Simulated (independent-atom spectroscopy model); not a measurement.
Angle-resolved photoemission from 2 nm C on GaAs

Calculated: angle-resolved photoelectron peak ratio of a uniform film on a substrate, with effective attenuation lengths from TPP-2M inelastic mean free paths (nominal band gaps) corrected for elastic scattering by the single-scattering albedo, Dirac-Hartree-Slater cross sections, magic-angle geometry in the dipole approximation. Angles are from the surface normal. Film C (2.13 g/cm³) on GaAs (5.32 g/cm³), photon energy 1486.7 eV, peaks C 1s (film) and Ga 2p3/2 (substrate).

Attenuation lengths: 2.88 nm for the film peak in the film, 1.09 nm for the substrate peak in the film and 0.826 nm in the substrate.

The ratio is R = R∞·[1 − exp(−d/(L_f cos θ))]/exp(−d/(L_s cos θ)), with L_f and L_s the first two lengths and R∞ = 0.7835 the ratio of the bulk signals, which holds the third.

```
emission angle (°)  film/substrate ratio
                 0                  2.44
                10                  2.54
                20                  2.86
                30                  3.57
                40                  5.08
                45                  6.50
                50                  8.90
                55                  13.3
```
